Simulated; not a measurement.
Computed properties of Bi

Bi (diamond, space group No. 227), a = 7.166 Å, b = 7.166 Å, c = 7.166 Å, α = 90.00°, β = 90.00°, γ = 90.00°; the cell used has 2 atoms.

Space group Fd-3m (No. 227), diamond; conventional cell a = 7.1658 Å, b = 7.1658 Å, c = 7.1658 Å, α = 90.00°, β = 90.00°, γ = 90.00°.

Method: PBEsol in a plane-wave PAW code. The cell and atoms are relaxed at this level. Other levels are named where they apply.

### Cell and energy

```yaml
volume_per_atom: 45.99 Å³
density: 7.54 g/cm³
```

### Electronic structure

```yaml
electronic_character: metallic (no gap)
Density of states at the Fermi level: 0.44 states/eV per atom (mean over ±0.08 eV)
Gap with spin–orbit coupling: none (metallic)
```

### Mechanics

```yaml
Bulk modulus (Birch–Murnaghan fit): 325 kbar
Pressure derivative B′: 4.5
Elastic constants (relaxed ions, GPa): C11 = 32.6, C12 = 32.4, C44 = -13.1
mechanical_stability: unstable (C has a negative eigenvalue)
```

### Phonons

```yaml
highest_zone_centre_frequency: 105 cm⁻¹
zone_centre_stability: no imaginary mode at Γ
```

The start of the workflow was typed in or built on a structure type; neither database checked (COD, Materials Project) lists it. It is not the phase usual at ambient conditions (space group No. 166). The cell was relaxed with PBEsol under the symmetry of its start. As this level gives no gap, shear constants depend on the k-mesh and smearing (Fermi–Dirac, 0.1 eV here). As this level gives no gap, phonon frequencies hold no LO–TO term and depend on the k-mesh and smearing (Fermi–Dirac, 0.1 eV here). Spin–orbit coupling is left out wherever it is not named.

Potentials: the earlier of the program's two PAW sets. The files were generated under PBE; for other functionals the program regenerates the frozen cores, and for LDA and PBEsol the local potential too.
